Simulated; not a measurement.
The relaxed structure here is a generated cell of Rh: the first start was made by a random draw of sites in a space group, and the end was not matched to a known phase here, so it may be hypothetical. Known forms of Rh include space group No. 225.

The end point of a relaxation of Rh. Level of theory: r2SCAN (plane waves to 500 eV, PAW, scalar-relativistic).

```cif
data_Rh4
_chemical_formula_sum 'Rh4'
_space_group_name_H-M_alt 'P 1'
_space_group_IT_number 1
_cell_length_a 2.60339
_cell_length_b 2.60339
_cell_length_c 8.88663
_cell_angle_alpha 90.000
_cell_angle_beta 90.000
_cell_angle_gamma 90.000
loop_
_space_group_symop_operation_xyz
  'x, y, z'
loop_
_atom_site_label
_atom_site_type_symbol
_atom_site_fract_x
_atom_site_fract_y
_atom_site_fract_z
_atom_site_occupancy
Rh1 Rh 0.00000 0.50000 0.00000 1
Rh2 Rh 0.50000 0.00000 0.50000 1
Rh3 Rh 0.50000 0.50000 0.25000 1
Rh4 Rh 0.50000 0.50000 0.75000 1
```

Question: Find the space group and the Wyckoff positions (tolerance 0.01 Å).

Answer: Space group P4₂/mmc (No. 131); a = b = 2.6034 Å, c = 8.8866 Å, α = β = γ = 90.00°

| atom | site | symmetry | x | y | z |
|---|---|---|---|---|---|
| Rh | 2c | mmm. | 0.0000 | 0.5000 | 0.0000 |
| Rh | 2f | -4m2 | 0.5000 | 0.5000 | 0.2500 |

Question: Give the shortest distances between elements (the closest pairs, up to four, under 3.6 Å).

Answer: Rh–Rh 2.57 Å.

| Quantity | Result |
|---|---|
| Volume per atom | 15.06 Å³ |
| Band gap | zero (metallic) |
| Density of states at the Fermi level | about 1.9 states/eV/atom (0.05 eV Fermi–Dirac broadening, 18×18×6 k-mesh) |

No spin polarisation in the result.

The run could not lower the symmetry of its start; a shaken copy of this end point relaxes with r2SCAN to P6₃/mmc (No. 194), 0.47 eV/atom lower.
